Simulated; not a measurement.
Input file for the program:

Input:
```yaml
crystal:
  lattice:
    - [0.0, 3.0003459023, 3.0003459023]
    - [3.0003459023, 0.0, 3.0003459023]
    - [3.0003459023, 3.0003459023, 0.0]
  atoms:
    - { symbol: Pb, position: [0.0, 0.0, 0.0] }
    - { symbol: F, position: [0.25, 0.25, 0.25] }
    - { symbol: F, position: [0.75, 0.75, 0.75] }
kpoints:
  mp_grid: { grid: [8, 8, 8] }
  band_path:
    path:
      - [[0.0, 0.0, 0.0], [0.5, 0.0, 0.5], [0.625, 0.25, 0.625]]  # Γ-X-U
      - [[0.375, 0.375, 0.75], [0.0, 0.0, 0.0], [0.5, 0.5, 0.5], [0.5, 0.25, 0.75], [0.5, 0.0, 0.5]]  # K-Γ-L-W-X
      - [VBM, CBM]
    npoints: 18
basis: { xc_grid: 2 }
hamiltonian:
  xc: pbe
  pseudopotentials: { kind: paw }
scf:
  n_extra_bands: 8
  convergence: { dr2_threshold: 0.0000000001 }
  occupations: { method: fixed }
checkpoint: { write: static.run }
output:
  forces: true
  stress: true
  eigenvalues: true
  cutoff_correction: 700 eV
  dos:
    e_range: [-15.0, 12.0]
    de: 0.05
    nscf_kmesh: { grid: [12, 12, 12] }
    projected: { site_lists: { cell: [F, Pb] } }
```

Output (shortened):

```
Pseudopotential: Pb, paw, valence charge 14
Pseudopotential: F, paw, valence charge 7
Functional definition: PBE
Crystal: 3 atoms, lattice volume = 54.019 Å³
Basis set: ecut = 420 eV, 1067 PW (Γ), exchange–correlation on 60×60×60 points (8 copies of the dense FFT grid, shifted against one another)
Bands: 22, of which v1, the nominal top of the filled ones, is band 14 counted from 1 (13 counted from 0)
Symmetry: 48 space group operations
Space group: Fm-3m (ITA 225), of the structure as read, at distance tolerance 3.8e-5 Å
k-points: 29 of 512
SCF iter   1: F=—  HF=-13524.712669 eV  |F-HF|=—  |Δ(HF+E_count)|=         —  Δρ=5.05e-4  dr2=6.54e-5  ethr=1.77e-3  ⟨swp⟩=4.3  Hψ=2542  notcnv=0  defer=160
preconditioner: auto → none
SCF iter   2: F=—  HF=-13524.711678 eV  |F-HF|=—  |Δ(HF+E_count)|=   9.91e-4  Δρ=4.94e-4  dr2=6.25e-5  ethr=2.33e-7  ⟨swp⟩=2.6  Hψ=1445  notcnv=0  defer=165
SCF iter   3: F=—  HF=-13524.711697 eV  |F-HF|=—  |Δ(HF+E_count)|=   1.92e-5  Δρ=1.90e-4  dr2=4.27e-6  ethr=2.23e-7  ⟨swp⟩=2.2  Hψ=743  notcnv=0  defer=165
SCF iter   4: F=—  HF=-13524.711742 eV  |F-HF|=—  |Δ(HF+E_count)|=   4.53e-5  Δρ=8.18e-5  dr2=2.35e-6  ethr=1.52e-8  ⟨swp⟩=2.0  Hψ=942  notcnv=0  defer=158
SCF iter   5: F=—  HF=-13524.711742 eV  |F-HF|=—  |Δ(HF+E_count)|=   5.29e-7  Δρ=3.14e-5  dr2=2.98e-7  ethr=8.39e-9  ⟨swp⟩=2.2  Hψ=899  notcnv=0  defer=132
SCF iter   6: F=—  HF=-13524.711742 eV  |F-HF|=—  |Δ(HF+E_count)|=   1.06e-7  Δρ=4.17e-6  dr2=4.11e-9  ethr=1.06e-9  ⟨swp⟩=2.0  Hψ=885  notcnv=0  defer=131
SCF iter   7: F=-13524.711742 eV  HF=-13524.711742 eV  |F-HF|=3.09e-11  |Δ(HF+E_count)|=   1.16e-9  Δρ=5.40e-7  dr2=6.42e-11  ethr=1.00e-12  ⟨swp⟩=9.4  Hψ=4357  notcnv=0
SCF 1 converged in 7 iterations: F = -13524.711742 eV  dr2 = 6.42e-11
NSCF: frozen V_eff on 16 k-points
NSCF: frozen V_eff on 16 k-points
NSCF: frozen V_eff on 16 k-points
NSCF: frozen V_eff on 16 k-points
NSCF: frozen V_eff on 2 k-points
NSCF: frozen V_eff on 6 k-points
NSCF: frozen V_eff on 16 k-points
NSCF: frozen V_eff on 13 k-points
NSCF: frozen V_eff on 12 k-points
NSCF: frozen V_eff on 2 k-points
NSCF: frozen V_eff on 7 k-points
NSCF: frozen V_eff on 2 k-points
NSCF: frozen V_eff on 6 k-points
NSCF: frozen V_eff on 129 k-points
NSCF: frozen V_eff on 72 k-points
SCF converged after 7 iterations
Free energy (F): -13524.711742 eV
Harris-Foulkes:  -13524.711742 eV  (|F-HF|=3.09e-11)
Internal energy: -13524.711742 eV  (E = F + TS)
E sigma→0 (E₀):  -13524.711742 eV
Estimated correction to a cutoff of 700 eV: -0.011714 eV
Fermi energy:    4.472070 eV
--- Per-component energies (eV) ---
  E_band       = -134.405264
  E_kinetic    = 697.359177
  E_local      = -2294.153482  (includes V_loc(G=0)·N_el)
  E_nonlocal   = 496.866258
  E_hartree    = 880.891113
  E_xc         = -381.415426
  E_vxc        = -337.818563  (∫ρ·V_xc dr)
  E_paw        = -10801.637901  (= ΣΔE_a)
  E_vpaw       = -458.445156  (= ΣTr[D̂ρ^β])
  E_aug_tail   = 0.004120  (compensation charges beyond the density's cutoff)
  E_ewald      = -2122.625602
  E_smearing   =  0.000000  (= −TS)
  E_closure    =  0.000000  (closes the sum)
  Σ components = -13524.711742   (vs F -13524.711742, Δ=0.00e0)
  [band-id]    e_kinetic+e_local+e_nonlocal+2·e_hartree+e_vxc+e_vpaw+e_augmentation_tail = -134.405420   (vs E_band -134.405264, Δ=-1.56e-4)
--- Forces (eV/Å), atoms counted from 1 ---
  atom   1  Pb     0.00000000     0.00000000     0.00000000
  atom   2  F      0.00000000     0.00000000     0.00000000
  atom   3  F      0.00000000     0.00000000     0.00000000
  max |Σ_I F_I| component: 1.85e-17 eV/Å
--- Stress (GPa, compression-positive) ---
        0.002883       0.000000       0.000000
        0.000000       0.002883       0.000000
        0.000000       0.000000       0.002883
  P = ⅓ Tr σ = 0.0029 GPa (0.029 kbar)
--- Band table (eV; the first three rows and the last of 29) ---
  k-point 0: bands = ["-16.3377", "-15.7820", "-9.9361", "-9.9361", "-9.9361", "-9.8929", "-9.8929", "-0.1543", "2.2254", "2.2254", "2.2254", "2.7115", "2.7115", "2.7115", "11.2066", "11.2066", "11.2066", "15.0188", "19.5438", "19.5438", "21.7242", "21.7242"]
  k-point 1: bands = ["-16.3109", "-15.8062", "-9.9309", "-9.9309", "-9.9088", "-9.8928", "-9.8928", "-0.3751", "2.1066", "2.1986", "2.1986", "2.6869", "2.6869", "3.0745", "10.6923", "11.3238", "11.3238", "15.8891", "19.1215", "19.1215", "21.1980", "21.7189"]
  k-point 2: bands = ["-16.2401", "-15.8693", "-9.9235", "-9.9235", "-9.8870", "-9.8870", "-9.8445", "-0.8029", "1.9367", "2.1347", "2.1347", "2.6271", "2.6271", "3.7202", "9.9836", "11.6100", "11.6100", "17.1786", "18.5582", "18.5582", "19.9842", "21.9090"]
  k-point 28: bands = ["-16.0397", "-16.0397", "-9.9098", "-9.8842", "-9.8619", "-9.8022", "-9.8022", "-1.6800", "1.0538", "2.0435", "2.0435", "3.0562", "3.1638", "4.4721", "10.4724", "10.4724", "11.8889", "14.6347", "18.9087", "20.5294", "20.5294", "22.6888"]…
```

Cost: about 17 core-seconds (a rough figure) on shared cores.

The PBE relaxation kept the symmetry of its start. Spin–orbit coupling is left out wherever it is not named.

Potentials: the later of the program's two PAW sets.

The program is a plane-wave DFT code.
